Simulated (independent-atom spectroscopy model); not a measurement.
X-ray reflectivity of LiNbO₃ / Si

Calculated: specular X-ray reflectivity by Parratt recursion with Névot-Croce roughness and Henke factors; no beam divergence or background; θ is the grazing angle of incidence, not 2θ. Photon energy 8047.8 eV; layers from the top.

```
 layer  density (g/cm³)  thickness (nm)  roughness of its top (nm)
LiNbO₃             4.47            4.06                       0.56
    Si             2.33       substrate                        0.9
```

(θ (°), log₁₀ R): (0.100, -0.01), (0.150, -0.02), (0.200, -0.04), (0.250, -0.56), (0.300, -0.91), (0.350, -1.16), (0.400, -1.38), (0.450, -1.57), (0.500, -1.76), (0.550, -1.94), (0.600, -2.13), (0.650, -2.31), (0.700, -2.50), (0.750, -2.70), (0.800, -2.90), (0.850, -3.11), (0.900, -3.32), (0.950, -3.52), (1.000, -3.72), (1.050, -3.89), (1.100, -4.02), (1.150, -4.12), (1.200, -4.19), (1.250, -4.24), (1.300, -4.29), (1.350, -4.35), (1.400, -4.41), (1.450, -4.47), (1.500, -4.55), (1.550, -4.63), (1.600, -4.73), (1.650, -4.83), (1.700, -4.94), (1.750, -5.05), (1.800, -5.17), (1.850, -5.29), (1.900, -5.40), (1.950, -5.52), (2.000, -5.63), (2.050, -5.74), (2.100, -5.85), (2.150, -5.95), (2.200, -6.05), (2.250, -6.14), (2.300, -6.24), (2.350, -6.33), (2.400, -6.43), (2.450, -6.52), (2.500, -6.62), (2.550, -6.72)

The reflectivity stays below one half from 0.25° on. Away from its ends the grid shows no minima deeper than 0.02 in log₁₀ R, and log₁₀ R is -6.7 at 2.55°.
